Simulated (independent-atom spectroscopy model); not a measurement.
X-ray reflectivity of VO₂ / AlAs / Al / SrTiO₃

Simulated: specular X-ray reflectivity by Parratt recursion with Névot-Croce roughness and Henke factors; no beam divergence or background; θ is the grazing angle of incidence, not 2θ. Photon energy 6930.3 eV; layers from the top.

```
 layer  density (g/cm³)  thickness (nm)  roughness of its top (nm)
   VO₂              3.9            41.1                       0.33
  AlAs             3.68            49.7                       0.67
    Al             2.33            16.1                       0.99
SrTiO₃             5.12       substrate                       0.49
```

```csv
θ (°),log₁₀ R
0.06,-0.01
0.07,-0.01
0.08,-0.02
0.09,-0.02
0.1,-0.02
0.11,-0.02
0.12,-0.03
0.13,-0.03
0.14,-0.03
0.15,-0.03
0.16,-0.04
0.17,-0.04
0.18,-0.04
0.19,-0.05
0.2,-0.05
0.21,-0.06
0.22,-0.06
0.23,-0.07
0.24,-0.07
0.25,-0.08
0.26,-0.09
0.27,-0.10
0.28,-0.11
0.29,-0.13
0.3,-0.16
0.31,-0.21
0.32,-0.29
0.33,-0.48
0.34,-0.54
0.35,-0.97
0.36,-0.69
0.37,-0.89
0.38,-1.12
0.39,-0.92
0.4,-1.33
0.41,-1.38
0.42,-1.20
0.43,-1.52
0.44,-1.52
0.45,-1.25
0.46,-1.43
0.47,-1.98
0.48,-1.60
0.49,-1.45
0.5,-1.85
0.51,-2.38
0.52,-1.65
0.53,-1.53
0.54,-1.90
0.55,-2.47
```

The reflectivity stays below one half from 0.33° on. Away from its ends the grid shows 6 minima deeper than 0.02 in log₁₀ R, and log₁₀ R is -2.5 at 0.55°.
